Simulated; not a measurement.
A geometry of Be away from equilibrium: step 2 of the relaxation of a relaxed Be cell displaced along its unstable phonon at q = (½, ½, 0) of its primitive reciprocal cell (641i cm⁻¹), largest move 0.15 Å. The numbers are results of PBE (plane waves to 420 eV, PAW, scalar-relativistic), not measurements. Γ-centred k-mesh 15×15×15 on the run's cell (coarser than for final values), Fermi–Dirac smearing 0.05 eV. The plane waves were selected for a different cell earlier on the path.

```
Be
1.0
    4.26079     0.00000     0.00000
    2.13039     2.13039     0.00000
    0.00000     0.00000     2.18412
Be
2
Direct
  0.00000   0.00000   0.15918
  0.50000   0.00000   0.84082
```

Problem. Give the Cartesian forces on all atoms (eV/Å).

Solution. 
| atom | Fx | Fy | Fz |
|---|---|---|---|
| Be1 | 0.00 | 0.00 | 1.55 |
| Be2 | 0.00 | 0.00 | -1.55 |

The path ends in Im-3m (No. 229) (bcc (W type)). No spin polarisation in the result.

The run could not lose the symmetry of its start: the end is stationary, and may be a saddle point rather than a minimum.

The end of the path is a generated cell of Be: the first start was made by placing the elements on the sites of a structure type, and the end was not matched to a known phase here, so it may be hypothetical. Known forms of Be include space group No. 194.
